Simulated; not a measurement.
TiSi in space group Cmmm (No. 65; Ti on 2b, Si on 2d) at seven volumes, plane-wave PAW LDA, shape and atoms relaxed at each. One row is withheld.

| V (Å³/atom) | P (GPa) |
|---|---|
| 12.527 | 16.98 |
| 12.940 | 10.48 |
| 13.353 | 4.97 |
| 13.766 | 0.00 |
| 14.179 | -4.14 |
| 14.592 | -7.61 |
| 15.005 | ? |

Q: Fit the shown pressures and predict the withheld one.

A: Third-order Birch–Murnaghan: P = (3/2)B₀(x^(7/2) − x^(5/2))[1 + (3/4)(B′ − 4)(x − 1)] with x = (V₀/V)^(2/3). Least squares on the six rows gives V₀ = 13.772 Å³/atom, B₀ = 148.6 GPa, B′ = 3.98. At V = 15.005, x = 0.9444 and P = -10.74 GPa. The run itself gave -10.35 GPa.

The first step of the workflow began from a Materials Project structure, measured or hypothetical; the Crystallography Open Database copy checked does not list it. COD files the formula under space group No. 25. Its standing as an ambient phase is unchecked. The LDA relaxation kept the symmetry of its start; whether a distortion lowers the energy is not shown. No spin polarisation was allowed.

Potentials: the earlier of the program's two PAW sets. The files were generated under PBE; for other functionals the program regenerates the frozen cores, and for LDA and PBEsol the local potential too.
